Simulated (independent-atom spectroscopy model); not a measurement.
X-ray reflectivity of VO₂ / WS₂ / TiSi₂ / GaAs

Calculated: specular X-ray reflectivity by Parratt recursion with Névot-Croce roughness and Henke factors; no beam divergence or background; θ is the grazing angle of incidence, not 2θ. Photon energy 6930.3 eV; layers from the top.

```csv
layer,density (g/cm³),thickness (nm),roughness of its top (nm)
VO₂,4.5,54.2,0.5
WS₂,6.94,27.9,0.73
TiSi₂,3.84,37.4,0.5
GaAs,5.32,substrate,0.11
```

| θ (°) | log₁₀ R |
| --- | --- |
| 0.06 | -0.01 |
| 0.07 | -0.01 |
| 0.08 | -0.02 |
| 0.09 | -0.02 |
| 0.1 | -0.02 |
| 0.11 | -0.02 |
| 0.12 | -0.02 |
| 0.13 | -0.03 |
| 0.14 | -0.03 |
| 0.15 | -0.03 |
| 0.16 | -0.03 |
| 0.17 | -0.04 |
| 0.18 | -0.04 |
| 0.19 | -0.04 |
| 0.2 | -0.05 |
| 0.21 | -0.05 |
| 0.22 | -0.05 |
| 0.23 | -0.06 |
| 0.24 | -0.06 |
| 0.25 | -0.07 |
| 0.26 | -0.07 |
| 0.27 | -0.08 |
| 0.28 | -0.09 |
| 0.29 | -0.10 |
| 0.3 | -0.11 |
| 0.31 | -0.13 |
| 0.32 | -0.16 |
| 0.33 | -0.20 |
| 0.34 | -0.27 |
| 0.35 | -0.41 |
| 0.36 | -0.51 |
| 0.37 | -0.64 |
| 0.38 | -0.99 |
| 0.39 | -0.82 |
| 0.4 | -0.75 |
| 0.41 | -1.05 |
| 0.42 | -1.49 |
| 0.43 | -1.24 |
| 0.44 | -1.15 |
| 0.45 | -1.19 |
| 0.46 | -1.23 |
| 0.47 | -1.48 |
| 0.48 | -2.00 |
| 0.49 | -1.65 |
| 0.5 | -1.41 |
| 0.51 | -1.43 |
| 0.52 | -1.59 |
| 0.53 | -1.83 |
| 0.54 | -1.94 |
| 0.55 | -1.91 |

The reflectivity stays below one half from 0.35° on. Away from its ends the grid shows 4 minima deeper than 0.02 in log₁₀ R, and log₁₀ R is -1.9 at 0.55°.
